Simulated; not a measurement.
The cell whose phonons are given is a generated cell of La: the first start was made by placing the elements on the sites of a structure type, and the end was not matched to a known phase here, so it may be hypothetical. Known forms of La include space group No. 194.

Phonons of a relaxed structure of La by density-functional perturbation theory (low response-accuracy setting, no LO–TO term) at Γ and zone-boundary points with q components 0 or ½ of the primitive reciprocal vectors. Calculation: PBE (plane waves to 420 eV, PAW, scalar-relativistic). Γ-centred k-mesh 10×10×14, Fermi–Dirac smearing 0.05 eV. The values are rounded to 5 cm⁻¹; in metals and narrow-gap cells they move by 10 % and more with mesh and smearing.

```xyz
3
Lattice="5.9537 0.0000 0.0000 -2.9768 5.1560 0.0000 0.0000 0.0000 3.6210" Properties=species:S:1:pos:R:3 pbc="T T T"
La     0.0000     0.0000     0.0000
La     0.0000     3.4374     1.8105
La     2.9768     1.7187     1.8105
```

Space group P6/mmm (No. 191).

**Question.** Is this structure dynamically stable at those wavevectors?

**Answer.** No instability shows at these points (nothing beyond 15i cm⁻¹, the threshold used here). Other wavevectors were not sampled, so this does not prove stability.

**Question.** Give the phonon wavenumbers.

**Answer.** 
```csv
q,wavenumbers (cm⁻¹; i marks imaginary)
Γ,"0 (×3), 40 (×2), 55, 60 (×2), 90"
"M (½, 0, 0)","35, 40 (×2), 45, 50, 70 (×2), 75, 80"
"A (0, 0, ½)","40 (×2), 65 (×3), 80 (×2), 85, 90"
"L (½, 0, ½)","25, 40, 55, 60, 65, 70, 80, 85, 110"
```

No spin polarisation in the result.
